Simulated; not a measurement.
A starting guess for MoW:

```
CELL_PARAMETERS angstrom
      2.83053     0.00000     0.00000
      0.00000     2.83053     0.00000
      0.00000     0.00000     3.92291
ATOMIC_POSITIONS crystal
  Mo 0.00000 0.00000 0.00000
  W  0.50000 0.50000 0.50000
```

### Question
What pressure does plane-wave PAW r²SCAN find here?

### Answer
5.8 GPa.

### Question
Cell and atoms are relaxed under the start's symmetry. What changes?

### Answer
The volume grows by 0.3 % and the energy changes by -533 meV/atom; the cell ends almost cubic (close to the CsCl type, Pm-3m), though the run keeps the start's P4/mmm symmetry. Structure at the end of this relaxation, on a 12×12×9 k-mesh:
```
CELL_PARAMETERS angstrom
      3.15814     0.00000     0.00000
      0.00000     3.15814     0.00000
      0.00000     0.00000     3.15972
ATOMIC_POSITIONS crystal
  Mo 0.00000 0.00000 0.00000
  W  0.50000 0.50000 0.50000
```

The start of the workflow was typed in or built on a structure type; neither database checked (COD, Materials Project) lists it. Its standing as an ambient phase is unchecked. The cell was relaxed with r²SCAN under the symmetry of its start; its stability against distortions is not shown here. The run is not spin-polarised. Spin–orbit coupling is left out wherever it is not named.

Potentials: the later of the program's two PAW sets.
